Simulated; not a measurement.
CaZn2P2: reading a single point

```xyz
5
Lattice="1.9914 3.4491 0.0000 -1.9914 3.4491 0.0000 0.0000 0.0000 6.5473" Properties=species:S:1:pos:R:3 pbc="T T T"
Zn   -0.0002    2.2995    4.1699
Zn    0.0002    4.5988    2.3773
Ca    0.0000    0.0000    0.0000
P    -0.0002    2.2995    1.5746
P     0.0002    4.5988    4.9726
```

Single point with r2SCAN, no spin polarisation. Cutoff 500 eV, PAW datasets, 7×7×4 Γ-centred k mesh, fermi-dirac filling (width 0.1 eV).

- Forces: The largest is on P4 (and as large on other atoms): 1.40 eV/Å, components (0.00, 0.00, 1.40). It makes 71° with the line to a nearest neighbour, Zn2 at 2.44 Å.
- Formation energy: -0.79 eV an atom against the elements' usual phases (free molecules for gases, crystals otherwise, with no correction for O₂ or N₂), so it is bound against them; other compounds may still compete. Relaxing would lower it.
- Charges: Bader charges in e: Ca +1.40, Zn +0.62, P -1.32. In the mean Ca gives up most and P takes most.
- Stress: The pressure is 3.4 GPa (compression positive), so with the atoms held at these fractions the cell would first expand; the forces are large, so a full relaxation may end otherwise.
- Electronic structure: The gap is 1.25 eV, indirect (the least direct gap found is 1.65 eV).

Origin: a known structure type with other elements, at an estimated volume, so it need not be a known compound.

Run time: the run behind this (5 atoms in its input) took 49 s of wall time on one thread (processor not recorded). The program was a development build.
